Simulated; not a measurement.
**Is this SbSe3N stable against decomposition?**

All numbers below come from an electronic-structure code, DFT PBE, scalar-relativistic, plane waves, PAW. All cells share a 420 eV cutoff and Γ-centred k meshes spaced at most about 0.3 Å⁻¹ (about 0.25 or finer for metals, 2π included). No spin polarisation.

The zero of energy is the elements' standard structures at the same level (N₂ as a molecule); no fitted shifts are applied.

Temperature and zero-point effects are left out. Weakly bound directions are ill-defined at this level, which has no dispersion term (SbSe3N P4mm, Sb2Se3 Pnma). Spin–orbit coupling, which can matter for Sb, is left out. The reference form of Se is held partly by dispersion forces, which this level lacks.

The competitors are the elements and 2 reference phases of this chemical system (from databases or known types: Sb2Se3, SbSe), relaxed at the same level; other known phases may be missing.

The candidate was reached from: random cell.

```cif
data_structure
_symmetry_space_group_name_H-M 'P 1'
_symmetry_Int_Tables_number 1
_cell_length_a 5.1873
_cell_length_b 5.1873
_cell_length_c 5.0953
_cell_angle_alpha 90.000
_cell_angle_beta 90.000
_cell_angle_gamma 90.000
_cell_volume 137.10
loop_
_atom_site_label
_atom_site_type_symbol
_atom_site_fract_x
_atom_site_fract_y
_atom_site_fract_z
_atom_site_occupancy
Sb1 Sb 0.00000 0.00000 0.36513 1
Se1 Se 0.00000 0.50000 0.64696 1
Se2 Se 0.50000 0.00000 0.64696 1
Se3 Se 0.50000 0.50000 0.75556 1
N1 N 0.00000 0.00000 0.75939 1
```

Task: Into what would it decompose?

Result: Its formation energy is 0.775 eV/atom. The lowest competing mixture at this composition is this:

```json
{"phase": "Se", "space group": "-", "source": "element", "share of atoms": "0.3000", "ΔE_f (eV/atom)": "0.000"}
{"phase": "N₂ gas", "space group": "-", "source": "element", "share of atoms": "0.2000", "ΔE_f (eV/atom)": "0.000"}
{"phase": "Sb2Se3", "space group": "Pnma (No. 62)", "source": "Materials Project", "share of atoms": "0.5000", "ΔE_f (eV/atom)": "-0.263"}
```

The mixture lies at -0.132 eV/atom, and the candidate lies 0.91 eV/atom above it. The candidate matches no cell in the subsets of the Crystallography Open Database and the Materials Project at hand. Such a cell could exist only far from equilibrium.
